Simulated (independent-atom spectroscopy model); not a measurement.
Simulated: angle-resolved photoelectron peak ratio of a uniform film on a substrate, with effective attenuation lengths from TPP-2M inelastic mean free paths (nominal band gaps) corrected for elastic scattering by the single-scattering albedo, Dirac-Hartree-Slater cross sections, magic-angle geometry in the dipole approximation. Angles are from the surface normal. Film GaN (6.09 g/cm³) on InP (4.81 g/cm³), photon energy 1486.7 eV, peaks Ga 2p3/2 (film) and In 3d5/2 (substrate).

Attenuation lengths: 0.711 nm for the film peak in the film, 1.62 nm for the substrate peak in the film and 1.98 nm in the substrate.

Q: The model is R = R∞·[1 − exp(−d/(L_f cos θ))]/exp(−d/(L_s cos θ)), with L_f and L_s the lengths of the film and substrate peaks in the film, and R∞ = 1.288 the ratio of the two bulk signals. How thick is the film?

| emission angle (°) | film/substrate ratio |
| --- | --- |
| 0 | 1.13 |
| 10 | 1.15 |
| 20 | 1.21 |
| 30 | 1.31 |
| 40 | 1.49 |
| 45 | 1.62 |
| 50 | 1.79 |
| 55 | 2.03 |

A: d = 0.64 nm. At normal emission 1 − exp(−d/L_f) = 0.594 and exp(−d/L_s) = 0.674, which gives R ≈ 1.13.
